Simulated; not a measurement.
Al (fcc (Cu type)), relaxed and computed with several functionals (plane waves, PAW).

| functional | a (Å) | B₀ by P(V) fit (GPa) |
|---|---|---|
| PBE | 4.040 | 77.8 |
| PBEsol | 4.014 | 82.5 |
| LDA | 3.983 | 83.0 |
| r²SCAN | 3.991 | 91.9 |

All cells were relaxed under the symmetry of their starts (and spin orders); stability against distortions was not tested throughout.

Potentials: the earlier of the program's two PAW sets. The files were generated under PBE; for other functionals the program regenerates the frozen cores, and for LDA and PBEsol the local potential too.

The program is a plane-wave DFT code.
